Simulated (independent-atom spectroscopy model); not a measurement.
## X-ray reflectivity of GaP / HfN / Si

Calculated: specular X-ray reflectivity by Parratt recursion with Névot-Croce roughness and Henke factors; no beam divergence or background; θ is the grazing angle of incidence, not 2θ. Photon energy 8047.8 eV; layers from the top.

```
layer  density (g/cm³)  thickness (nm)  roughness of its top (nm)
  GaP             4.01            4.67                       0.21
  HfN            12.97            32.7                       0.86
   Si             2.33       substrate                       0.54
```

```
θ (°)  log₁₀ R
 0.08    -0.01
 0.11    -0.01
 0.14    -0.01
 0.17    -0.02
  0.2    -0.02
 0.23    -0.03
 0.26    -0.03
 0.29    -0.04
 0.32    -0.06
 0.35    -0.07
 0.38    -0.10
 0.41    -0.15
 0.44    -0.29
 0.47    -0.81
  0.5    -1.07
 0.53    -2.10
 0.56    -1.52
 0.59    -2.00
 0.62    -2.98
 0.65    -1.89
 0.68    -1.98
 0.71    -3.30
 0.74    -2.27
 0.77    -1.98
  0.8    -2.43
 0.83    -3.06
 0.86    -2.21
 0.89    -2.23
 0.92    -2.99
 0.95    -2.85
 0.98    -2.39
 1.01    -2.59
 1.04    -3.66
 1.07    -2.96
  1.1    -2.68
 1.13    -3.05
 1.16    -4.63
 1.19    -3.20
 1.22    -3.07
 1.25    -3.63
```

The reflectivity stays below one half from 0.47° on. Away from its ends the grid shows 7 minima deeper than 0.02 in log₁₀ R, and log₁₀ R is -3.6 at 1.25°. Above the critical angle this step would barely resolve the fastest fringes.
